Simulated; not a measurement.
Crystals of one structure type (anti-fluorite) and one family of elements, relaxed and computed with plane-wave PAW PBEsol; HSE06 gaps on those cells.

```json
[
 {"crystal": "Cs2Se", "gap (eV)": "1.85", "HSE06 gap (eV)": "2.74"},
 {"crystal": "K2O", "gap (eV)": "1.87", "HSE06 gap (eV)": "3.21"},
 {"crystal": "Rb2Te", "gap (eV)": "1.90", "HSE06 gap (eV)": "2.74"},
 {"crystal": "Li2Te", "gap (eV)": "2.35", "HSE06 gap (eV)": "3.16"},
 {"crystal": "K2S", "gap (eV)": "2.35", "HSE06 gap (eV)": "3.39"},
 {"crystal": "Na2S", "gap (eV)": "2.43", "HSE06 gap (eV)": "?"},
 {"crystal": "Li2S", "gap (eV)": "3.20", "HSE06 gap (eV)": "4.32"}
]
```

Fit a straight line to E_g(HSE06) against E_g and predict the withheld value.

Least squares on the 6 shown rows: E_g(HSE06) = 1.052 × E_g + (0.889), with a scatter of 0.18. For Na2S this gives 3.45. The run itself gave 3.54, within the scatter.

Standing as an ambient phase not checked: Cs2Se, anti-fluorite; Rb2Te, anti-fluorite. All cells were relaxed under the symmetry of their starts (and spin orders); stability against distortions was not tested throughout. Spin–orbit coupling is left out wherever it is not named.

Potentials: the later of the program's two PAW sets.
